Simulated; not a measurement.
## CmSi in the rocksalt structure

Method: PBEsol, scalar-relativistic; collinear spin; PAW, 420 eV, Γ-centred 10×10×10 mesh, 0.05 eV Gaussian smearing; PAW files: the program's generated set soft_2.

```
Cm Si
1.0
     0.00000    2.89006    2.89006
     2.89006    0.00000    2.89006
     2.89006    2.89006    0.00000
Cm Si
1 1
Cartesian
  2.8901 2.8901 2.8901
  0.0000 0.0000 0.0000
```

This is a trial structure made by placing the elements on a prototype's sites, so it needn't be the stable form.

Magnetic state: ferromagnetic, site spin moments Cm 6.59; Si -0.10 μB.

Question: Which orbitals carry the states at the Fermi level, and how many states are there?

Answer: Within 0.1 eV of it: Si 3p 42 %, Cm 6d 39 %, Cm 5f 17 % (shares among the projected shells). The density of states at the Fermi level is about 2.2 states/eV per cell, averaged over 0.3 eV.

Density of states (tetrahedra, averaged over 0.4 eV; states/eV per cell of 2 atoms; energy in eV from the Fermi level; projections on Löwdin-orthogonalised atomic orbitals, summed over sites):

```
    E  total  Cm 5f up  Cm 5f down  Si 3p  Cm 6d up  Cm 6d down
-6.45    1.3       0.0         0.0    0.0       0.2         0.2
-6.05    1.9       0.0         0.0    0.0       0.3         0.3
-5.65    0.7       0.0         0.0    0.0       0.0         0.1
-5.25    0.0       0.0         0.0    0.0       0.0         0.0
-4.85    0.0       0.0         0.0    0.0       0.0         0.0
-4.45    0.0       0.0         0.0    0.0       0.0         0.0
-4.05    0.0       0.0         0.0    0.0       0.0         0.0
-3.65    0.1       0.0         0.0    0.0       0.0         0.0
-3.25    0.4       0.0         0.0    0.2       0.1         0.0
-2.85    1.2       0.4         0.0    0.4       0.2         0.1
-2.45    3.5       2.6         0.0    0.5       0.1         0.1
-2.05   14.1      13.2         0.0    0.4       0.2         0.1
-1.65    1.6       0.5         0.0    0.5       0.2         0.1
-1.25    0.8       0.1         0.0    0.4       0.1         0.1
-0.85    2.0       0.1         0.0    0.9       0.8         0.0
-0.45    4.6       0.1         0.2    2.2       0.8         1.1
-0.05    2.5       0.1         0.3    1.0       0.5         0.5
 0.35    1.1       0.0         0.2    0.4       0.3         0.1
 0.75    0.8       0.0         0.2    0.2       0.2         0.1
 1.15    2.3       0.0         1.6    0.1       0.1         0.3
 1.55    9.5       0.0         8.9    0.1       0.1         0.2
 1.95    5.4       0.0         4.5    0.3       0.2         0.3
 2.35    1.2       0.0         0.4    0.2       0.3         0.2
 2.75    0.8       0.0         0.1    0.1       0.4         0.1
 3.15    1.2       0.0         0.2    0.2       0.4         0.2
 3.55    1.2       0.0         0.1    0.2       0.5         0.3
 3.95    1.3       0.0         0.1    0.2       0.5         0.3
```

Without a U the 5f levels of Cm lie too near the Fermi level, so their share of the states there, and what hangs on it, is overstated. These numbers lack spin–orbit coupling. Site moments are of spin, integrated over atomic spheres. No antiparallel order was tried.

A run of the calculation behind this (2 atoms in its input, 2 SCF iterations) took 4.1 s (wall time) on 4 threads (processor not recorded). The program was a development build.
